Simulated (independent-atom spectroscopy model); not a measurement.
**X-ray reflectivity of SiC / InP**

Simulated: specular X-ray reflectivity by Parratt recursion with Névot-Croce roughness and Henke factors; no beam divergence or background; θ is the grazing angle of incidence, not 2θ. Photon energy 8047.8 eV; layers from the top.

```
layer  density (g/cm³)  thickness (nm)  roughness of its top (nm)
  SiC             2.84            15.4                       0.16
  InP             4.81       substrate                       0.91
```

(θ (°), log₁₀ R): (0.100, -0.01), (0.150, -0.01), (0.200, -0.02), (0.250, -0.06), (0.300, -1.29), (0.350, -1.16), (0.400, -1.43), (0.450, -2.05), (0.500, -2.95), (0.550, -2.60), (0.600, -2.42), (0.650, -2.55), (0.700, -2.92), (0.750, -3.43), (0.800, -3.42), (0.850, -3.22), (0.900, -3.23), (0.950, -3.42), (1.000, -3.74), (1.050, -3.94), (1.100, -3.84), (1.150, -3.78), (1.200, -3.85), (1.250, -4.03), (1.300, -4.23), (1.350, -4.28), (1.400, -4.24), (1.450, -4.24), (1.500, -4.33), (1.550, -4.47), (1.600, -4.56), (1.650, -4.59), (1.700, -4.60), (1.750, -4.64), (1.800, -4.71), (1.850, -4.80), (1.900, -4.85), (1.950, -4.88), (2.000, -4.91), (2.050, -4.96)

The reflectivity stays below one half from 0.3° on. Away from its ends the grid shows 5 minima deeper than 0.02 in log₁₀ R, and log₁₀ R is -5.0 at 2.05°.
